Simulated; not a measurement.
According to DFT-HSE06 with PAW potentials, ZrO2 in the tetragonal phase (P4_2/nmc; Zr on 2a, O on 4d) relaxes to a = 3.588 Å, c = 5.200 Å.

It is gapped at this level: 5.74 eV (indirect). The valence maximum lies on the M–Γ line, 55 % of the way from M and the conduction minimum at Γ.

An equation-of-state fit gives a bulk modulus of 177 GPa. Bader charges are Zr +2.75, O -1.37 e.

This is a known high-temperature phase of the composition, computed here at zero pressure and temperature. Symmetry was held in the HSE06 relaxation; its stability against distortions is not shown here. No spin polarisation was allowed. The hybrid was solved on a coarse mesh, the path and, where they were found, the r²SCAN edge points; its band edges are the extreme levels among these. Scalar-relativistic: spin–orbit coupling is off unless named, which matters more the heavier the elements.

Potentials: the later of the program's two PAW sets.
